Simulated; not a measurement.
Input file for the program:

Input:
```yaml
crystal:
  lattice:
    - [4.4387667616, 0.0, 0.0]
    - [0.0, 5.4095338891, 0.0]
    - [0.0, 0.0, 3.3895707016]
  atoms:
    - { symbol: Fe, position: [0.0, 0.0, 0.0] }
    - { symbol: Fe, position: [0.5, 0.5, 0.5] }
    - { symbol: S, position: [0.2062597616, 0.3751670504, 0.0] }
    - { symbol: S, position: [0.7062597616, 0.1248329496, 0.5] }
    - { symbol: S, position: [0.2937402384, 0.8751670504, 0.5] }
    - { symbol: S, position: [0.7937402384, 0.6248329496, 0.0] }
kpoints:
  mp_grid: { grid: [6, 5, 8] }
  band_path:
    path:
      - [[0.0, 0.0, 0.0], [0.5, 0.0, 0.0], [0.5, 0.5, 0.0], [0.0, 0.5, 0.0], [0.0, 0.0, 0.0], [0.0, 0.0, 0.5], [0.5, 0.0, 0.5], [0.5, 0.5, 0.5], [0.0, 0.5, 0.5], [0.0, 0.0, 0.5]]  # Γ-X-S-Y-Γ-Z-U-R-T-Z
      - [[0.5, 0.0, 0.0], [0.5, 0.0, 0.5]]  # X-U
      - [[0.0, 0.5, 0.0], [0.0, 0.5, 0.5]]  # Y-T
      - [[0.5, 0.5, 0.0], [0.5, 0.5, 0.5]]  # S-R
      - [VBM, CBM]
    npoints: 9
basis: { xc_grid: 2 }
hamiltonian:
  xc: pbe
  pseudopotentials: { kind: paw }
scf:
  n_extra_bands: 12
  convergence: { dr2_threshold: 0.0000000001 }
  occupations: { method: fixed }
checkpoint: { write: static.run }
output:
  forces: true
  stress: true
  eigenvalues: true
  cutoff_correction: 700 eV
  dos:
    e_range: [-15.0, 12.0]
    de: 0.05
    nscf_kmesh: { grid: [10, 8, 12] }
    projected: { site_lists: { cell: [Fe, S] } }
```

Output (shortened):

```
Pseudopotential: Fe, paw, valence charge 16
Pseudopotential: S, paw, valence charge 6
Functional definition: PBE
Crystal: 6 atoms, lattice volume = 81.389 Å³
Basis set: ecut = 420 eV, 1603 PW (Γ), exchange–correlation on 60×80×48 points (8 copies of the dense FFT grid, shifted against one another)
Bands: 40, of which v1, the nominal top of the filled ones, is band 28 counted from 1 (27 counted from 0)
Symmetry: 8 space group operations
Space group: Pnnm (ITA 58), of the structure as read, at distance tolerance 4.3e-5 Å
k-points: 60 of 240
SCF iter   1: F=—  HF=-12572.417608 eV  |F-HF|=—  |Δ(HF+E_count)|=         —  Δρ=6.28e-3  dr2=9.05e-3  ethr=1.77e-3  ⟨swp⟩=4.8  Hψ=8427  notcnv=0  defer=558
preconditioner: auto → Resta (q_TF=auto, 2.563 Å⁻¹)
SCF iter   2: F=—  HF=-12572.414390 eV  |F-HF|=—  |Δ(HF+E_count)|=   3.22e-3  Δρ=3.62e-3  dr2=4.43e-3  ethr=1.62e-5  ⟨swp⟩=2.0  Hψ=4163  notcnv=0  defer=600
SCF iter   3: F=—  HF=-12572.415844 eV  |F-HF|=—  |Δ(HF+E_count)|=   1.45e-3  Δρ=4.77e-3  dr2=1.68e-2  ethr=7.90e-6  ⟨swp⟩=2.1  Hψ=3740  notcnv=0  defer=596  recentre
SCF iter   4: F=—  HF=-12572.414257 eV  |F-HF|=—  |Δ(HF+E_count)|=   1.59e-3  Δρ=5.42e-4  dr2=8.77e-5  ethr=7.90e-6  ⟨swp⟩=2.3  Hψ=3008  notcnv=0  defer=597
SCF iter   5: F=—  HF=-12572.414616 eV  |F-HF|=—  |Δ(HF+E_count)|=   3.59e-4  Δρ=1.17e-4  dr2=7.56e-6  ethr=1.57e-7  ⟨swp⟩=2.5  Hψ=3361  notcnv=0  defer=393
SCF iter   6: F=—  HF=-12572.414615 eV  |F-HF|=—  |Δ(HF+E_count)|=   1.11e-6  Δρ=3.96e-5  dr2=1.02e-6  ethr=1.35e-8  ⟨swp⟩=2.9  Hψ=3222  notcnv=0  defer=351
SCF iter   7: F=—  HF=-12572.414615 eV  |F-HF|=—  |Δ(HF+E_count)|=   1.44e-7  Δρ=1.01e-5  dr2=7.08e-8  ethr=1.83e-9  ⟨swp⟩=2.3  Hψ=3159  notcnv=0  defer=351
SCF iter   8: F=—  HF=-12572.414615 eV  |F-HF|=—  |Δ(HF+E_count)|=   1.35e-8  Δρ=5.53e-6  dr2=2.29e-8  ethr=1.26e-10  ⟨swp⟩=2.2  Hψ=3101  notcnv=0  defer=351
SCF iter  10: F=-12572.414615 eV  HF=-12572.414615 eV  |F-HF|=2.91e-11  |Δ(HF+E_count)|=  2.18e-11  Δρ=2.96e-7  dr2=4.75e-11  ethr=1.00e-12  ⟨swp⟩=9.5  Hψ=13132  notcnv=0
SCF 1 converged in 10 iterations: F = -12572.414615 eV  dr2 = 4.75e-11
NSCF: frozen V_eff on 64 k-points
NSCF: frozen V_eff on 64 k-points
NSCF: frozen V_eff on 64 k-points
NSCF: frozen V_eff on 64 k-points
NSCF: frozen V_eff on 58 k-points
NSCF: frozen V_eff on 7 k-points
NSCF: frozen V_eff on 64 k-points
NSCF: frozen V_eff on 25 k-points
NSCF: frozen V_eff on 54 k-points
NSCF: frozen V_eff on 23 k-points
NSCF: frozen V_eff on 28 k-points
NSCF: frozen V_eff on 10 k-points
NSCF: frozen V_eff on 17 k-points
NSCF: frozen V_eff on 122 k-points
NSCF: frozen V_eff on 210 k-points
SCF converged after 10 iterations
Free energy (F): -12572.414615 eV
Harris-Foulkes:  -12572.414615 eV  (|F-HF|=2.91e-11)
Internal energy: -12572.414615 eV  (E = F + TS)
E sigma→0 (E₀):  -12572.414615 eV
Estimated correction to a cutoff of 700 eV: -0.009101 eV
Fermi energy:    12.482854 eV
--- Per-component energies (eV) ---
  E_band       = -490.357001
  E_kinetic    = 1145.704228
  E_local      = -6171.546120  (includes V_loc(G=0)·N_el)
  E_nonlocal   = 540.383784
  E_hartree    = 2632.931555
  E_xc         = -629.959176
  E_vxc        = -661.698382  (∫ρ·V_xc dr)
  E_paw        = -5128.554610  (= ΣΔE_a)
  E_vpaw       = -609.064744  (= ΣTr[D̂ρ^β])
  E_aug_tail   = 0.001656  (compensation charges beyond the density's cutoff)
  E_ewald      = -4961.375932
  E_smearing   =  0.000000  (= −TS)
  E_closure    = 0.000000  (closes the sum)
  Σ components = -12572.414615   (vs F -12572.414615, Δ=0.00e0)
  [band-id]    e_kinetic+e_local+e_nonlocal+2·e_hartree+e_vxc+e_vpaw+e_augmentation_tail = -490.356468   (vs E_band -490.357001, Δ=5.33e-4)
--- Forces (eV/Å), atoms counted from 1 ---
  atom   1  Fe     0.00000000     0.00000000     0.00000000
  atom   2  Fe     0.00000000     0.00000000     0.00000000
  atom   3  S      0.00069507     0.00102060     0.00000000
  atom   4  S      0.00069507    -0.00102060     0.00000000
  atom   5  S     -0.00069507     0.00102060     0.00000000
  atom   6  S     -0.00069507    -0.00102060     0.00000000
  max |Σ_I F_I| component: 1.73e-18 eV/Å
--- Stress (GPa, compression-positive) ---
        0.003124       0.000000       0.000000
        0.000000      -0.004014       0.000000
        0.000000       0.000000       0.001209
  P = ⅓ Tr σ = 0.0001 GPa (0.001 kbar)
--- Band table (eV; the first three rows and the last of 60) ---
  k-point 0: bands = ["-74.0647", "-74.0646", "-40.2610", "-40.2601", "-40.1249", "-40.1247", "-40.0990", "-40.0981", "-4.1957", "-1.7847", "-0.0314", "0.6976", "4.8820", "6.3925", "6.9905", "7.5947", "8.4071", "8.4427", "8.7470", "8.9058", "9.2171", …
  k-point 1: bands = ["-74.0647", "-74.0645", "-40.2609", "-40.2600", "-40.1247", "-40.1245", "-40.1006", "-40.0997", "-4.0575", "-1.7698", "0.0331", "0.7099", "5.0429", "6.4110", "7.0403", "7.3454", "7.8510", "8.3674", "8.6647", "9.1716", "9.2669", …
  k-point 2: bands = ["-74.0645", "-74.0644", "-40.2605", "-40.2599", "-40.1242", "-40.1240", "-40.1045", "-40.1038", "-3.6642", "-1.7888", "0.2052", "0.7295", "5.4544", "6.1929", "7.0101", "7.0133", "7.3886", "8.1355", "8.3556", "8.9771", "8.9991", "9.8908", …
  k-point 59: bands = ["-74.0642", "-74.0642", "-40.2599", "-40.2599", "-40.1235", "-40.1235", "-40.1097", "-40.1097", "-1.9286", "-1.9286", "-0.1547", "-0.1547", "5.3394", "5.3394", "5.5614", "5.5614", "8.6802", "8.6802", "8.9819", "8.9819", "9.6459", …
```

Cost: very roughly 70 core-seconds on shared cores.

Symmetry was held in the PBE relaxation. The run is not spin-polarised.

Potentials: the later of the program's two PAW sets.

The program is a plane-wave DFT code.
